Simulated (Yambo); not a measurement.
Yambo run on a free-standing MoS₂ monolayer (symmetry P-6m2, slab cell 16.1 Å high). The wavefunctions are PBE (Quantum ESPRESSO, PseudoDojo norm-conserving, 80 Ry, no spin-orbit coupling) ones on a 6×6×1 mesh (13 occupied bands); a = b = 3.154 Å, c = 16.100 Å, α = β = 90.00°, γ = 120.00°.

Yambo input:

```
rim_cut
gw0
dyson
el_el_corr
HF_and_locXC
ppa
em1d
rim_w
RandQpts= 1000000
RandGvec= 2 Ry
CUTGeo= "slab z"
EXXRLvcs= 80 Ry
VXCRLvcs= 320 Ry
Chimod= "HARTREE"
% BndsRnXp
 2 | 94 |
%
NGsBlkXp= 6 Ry
% LongDrXp
 1.0 | 1.0 | 0.0 |
%
RandGvecW= 1000 mRy
PPAPntXp= 27.2114 eV
% GbndRnge
 1 | 94 |
%
GTermKind= "none"
DysSolver= "n"
ExtendOut
% QPkrange
 7 | 7 | 13 | 14 |
%
```

k points by index: 7 = K.

Resulting energies as the program prints them:

```
#    K-point    Band    Eo [eV]    E [eV]    E-Eo [eV]    Vxc [eV]    Vnlxc [eV]    Sc|Eo [eV]    Sc|E [eV]    dSc/dw|Eo [eV]    Re(Z)    Im(Z)
#
    7    13    0.000000    0.267347    0.267347    -16.34414    -16.84614    0.863406    0.769346    -9.579361    0.739612    -0.003161
    7    14    1.777819    2.895967    1.118148    -17.63101    -13.43343    -2.677762    -3.079434    -9.772295    0.735753    -0.003274
```
(The two width columns are left out.) Convergence of these settings isn't established.

Geometry relaxed with PBE+D3(BJ).
